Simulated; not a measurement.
One crystal and one scan (frozen-phonon scan) at two levels, PBE (plane waves to 420 eV, PAW, scalar-relativistic) and PBEsol (plane waves to 420 eV, PAW, scalar-relativistic), each from its own relaxed cell and on its own mesh. The cell shown is that of PBE.

Relaxed hypothetical ZrPbO₃ (space group R3c):

```
ZrPbO3
1.0
    2.95598     1.70664     4.89911
   -2.95598     1.70664     4.89911
    0.00000    -3.41328     4.89911
Pb Zr O
2 2 6
Cartesian
  0.00000   0.00000  10.46810
  0.00000   0.00000   3.11943
  0.00000   0.00000  14.47845
  0.00000   0.00000   7.12978
  1.53898  -0.60528   8.58499
 -1.29368  -1.03015   8.58499
 -0.24530   1.63544   8.58499
  0.24530  -1.77784   6.13544
 -1.66231   0.67649   6.13544
  1.41701   1.10136   6.13544
```

The atoms are displaced by Q × a pattern (from each level's own DFPT mode at Γ, largest move 1; Q in Å), at fixed cell. The pattern below is that of PBE. In that of PBEsol, Pb moves by 0.372 and Zr by -0.470 along z, so equal Q doesn't mean equal displacements at the two levels.

```csv
atom,x,y,z
Pb1,0.000,0.000,0.261
Pb2,0.000,0.000,0.261
Zr3,0.000,0.000,-0.334
Zr4,0.000,0.000,-0.334
O5,0.511,0.705,-0.492
O6,0.355,-0.795,-0.492
O7,-0.866,0.090,-0.492
O8,0.866,0.090,-0.492
O9,-0.355,-0.795,-0.492
O10,-0.511,0.705,-0.492
```

Spin-orbit coupling is left out, though Pb is heavy. ZrPbO3 is run without spin polarisation. ZrPbO3 was placed on the given prototype; in this space group it isn't among the measured cells at hand, so it is a hypothetical phase, unless it forms under other conditions; the measured ambient cells at hand have space group No. 55. ZrPbO3 was relaxed with its symmetry unable to fall. Both scans cover Q from -0.100 to 0.100 Å.

ΔE (meV/cell), each from the undisplaced structure of its own level:

| Q (Å) | PBE | PBEsol |
|---|---|---|
| -0.100 | 20.4 | 41.4 |
| -0.083 | 14.1 | 27.9 |
| -0.067 | 9.0 | 17.3 |
| -0.050 | 5.0 | withheld |
| -0.033 | 2.2 | 4.1 |
| -0.017 | 0.5 | 1.0 |
| 0.000 | 0.0 | 0.0 |
| 0.017 | 0.6 | 1.0 |
| 0.033 | 2.5 | 3.8 |
| 0.050 | 5.8 | 8.6 |
| 0.067 | 10.6 | 15.1 |
| 0.083 | 17.1 | 23.6 |
| 0.100 | 25.4 | 34.0 |

Question: Estimate the PBEsol value at -0.050 from the PBE value there and the ratio of the two levels in the rows at -0.067 and -0.083 Å.

Answer: At -0.067 and -0.083 the ratio PBEsol/PBE averages 1.950, which gives 1.950 × 5.0 = 9.8 meV/cell. The calculation gives 9.5 meV/cell, +90.0 % against PBE. This difference reflects the two displacement patterns as well as the two functionals.

(For displaced atoms, the force is minus the slope of the energy, and its curvature is a force constant, which sets phonon frequencies.)
